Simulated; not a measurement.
**Zone-centre phonons of ScHg: input and output**

Computed with DFT PBEsol, scalar-relativistic, plane waves, PAW.

Launched with:
```bash
dft run input.yaml --threads 1 --pin off --max-ram 3072MiB --backend cpu --events-out ev --progress --plain --runs-dir out
```

Input (bare energies are in eV):
```yaml
crystal:
  lattice:
    - [3.4679627193, 0.0, 0.0]
    - [0.0, 3.4679627193, 0.0]
    - [0.0, 0.0, 3.4679627193]
  atoms:
    - { symbol: Sc, position: [0.5, 0.5, 0.5] }
    - { symbol: Hg, position: [0.0, 0.0, 0.0] }
basis:
  ecutwfc: 420
kpoints:
  mp_grid: { grid: [12, 12, 12] }
hamiltonian:
  xc: pbesol
scf:
  occupations: { method: fermi_dirac, width: 0.15 }
output:
  eigenvalues: true
phonons:
  method: dfpt
  eigenvectors: true
```

The end of the output:
```
--- Phonons (Γ-DFPT): 2 representative perturbations + reference, on 196 of 1728 k-points (Σ response iterations 6) ---
  k mesh reduced under 8 symmetry operations, with k and −k counted as one. Each operation leaves every solved perturbation unchanged. A smaller set is not used because it would not reduce the number of displacements ...
  ASR residual: 2.062e-3 → 0.000e0 eV/Å²; symmetrization residual: 4.347e-6 eV/Å²
  ASR residual per site (eV/Å²): 2.06e-3 1.75e-4
  Γ frequencies (cm⁻¹): 0.00 0.00 0.00 145.44 145.44 145.44
  non-analytic LO–TO correction: not included (Born effective charges unavailable; polar crystals: no LO–TO splitting at Γ)
```

It took 41 s on 1 thread of Intel(R) Xeon(R) Platinum 8488C (Sapphire Rapids), on a shared host, peak memory 0.83 GiB.

In a metal, frequencies and elastic constants depend on the k mesh and the smearing, soft modes and shear constants most. Spin–orbit coupling is left out, which can shift energies with elements as heavy as these.